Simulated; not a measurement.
BaHCl in space group P4/nmm (No. 129; Cl on 2c, Ba on 2c, H on 2a) at seven volumes, PBE in a plane-wave PAW code, shape and atoms relaxed at each. One row is withheld.

```tsv
V (Å³/atom)	P (GPa)	gap on the k-mesh (eV)
21.513	3.74	3.13
22.223	2.29	3.25
22.932	1.06	3.36
23.641	0.00	3.46
24.350	-0.90	3.55
25.059	-1.66	3.63
25.769	?	?
```

Fit the shown pressures and predict the withheld one.

P = (3/2)B₀(x^(7/2) − x^(5/2))[1 + (3/4)(B′ − 4)(x − 1)] with x = (V₀/V)^(2/3). Least squares on the six rows gives V₀ = 23.643 Å³/atom, B₀ = 32.4 GPa, B′ = 4.27. At V = 25.769, x = 0.9442 and P = -2.32 GPa. The run itself gave -2.30 GPa.

Do the same for the gap.

A parabola in y = ln(V/V₀) gives E_g = 3.46 + (3.1)y + (-4)y² eV; at y = 0.0861 that is 3.70 eV. The run gave 3.70 eV.

The workflow started from an entry of the Crystallography Open Database (COD). Whether it is the stable phase at ambient conditions was not checked. The PBE relaxation kept the symmetry of its start; whether a distortion lowers the energy is not shown. Scalar-relativistic: spin–orbit coupling is off unless named, which matters more the heavier the elements.

Potentials: the later of the program's two PAW sets.
